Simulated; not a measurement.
Given:

NbCo₂:
```cif
data_Co8Nb4
_chemical_formula_sum 'Nb4 Co8'
_space_group_name_H-M_alt 'P 1'
_space_group_IT_number 1
_cell_length_a 4.79196
_cell_length_b 4.79196
_cell_length_c 7.89819
_cell_angle_alpha 90.000
_cell_angle_beta 90.000
_cell_angle_gamma 120.000
loop_
_space_group_symop_operation_xyz
  'x, y, z'
loop_
_atom_site_label
_atom_site_type_symbol
_atom_site_fract_x
_atom_site_fract_y
_atom_site_fract_z
_atom_site_occupancy
Nb1 Nb 0.33333 0.66667 0.44031 1
Nb2 Nb 0.66667 0.33333 0.55969 1
Nb3 Nb 0.66667 0.33333 0.94031 1
Nb4 Nb 0.33333 0.66667 0.05969 1
Co1 Co 0.00000 0.00000 0.50000 1
Co2 Co 0.00000 0.00000 0.00000 1
Co3 Co 0.83091 0.16909 0.25000 1
Co4 Co 0.16909 0.83091 0.75000 1
Co5 Co 0.66181 0.83091 0.75000 1
Co6 Co 0.33819 0.16909 0.25000 1
Co7 Co 0.83091 0.66181 0.25000 1
Co8 Co 0.16909 0.33819 0.75000 1
```
The run is spin-polarised; directions of the spins, atom by atom: ↑ ↑ ↑ ↑ ↑ ↑ ↑ ↑ ↑ ↑ ↑ ↑.

This is the r²SCAN-relaxed structure.

Problem. All from r²SCAN (plane waves, PAW), unless another level is named. Estimate the density of states at the Fermi level.

Solution. 1.3 states/eV per atom (mean over ±0.08 eV).

Problem. Next, the formation energy from the elements (no fitted shifts)?

Solution. -0.068 eV/atom.

Space group P6_3/mmc. The workflow started from a Materials Project entry (that database holds measured and hypothetical structures alike); the Crystallography Open Database copy checked does not list it. COD files the formula under space group No. 227. Whether it is the stable phase at ambient conditions was not checked. The r²SCAN relaxation kept the symmetry of its start; its stability against distortions is not shown here. The final state is ferromagnetic, chosen from 3 collinear starts compared on coarse meshes (ties went to the first, and starts can fall back to one state), not a proven ground state. Other orbital occupations within this spin state were not tried. The references are the lowest solids computed at this level, not always the standard phases. Spin–orbit coupling is left out wherever it is not named.

Potentials: the later of the program's two PAW sets.
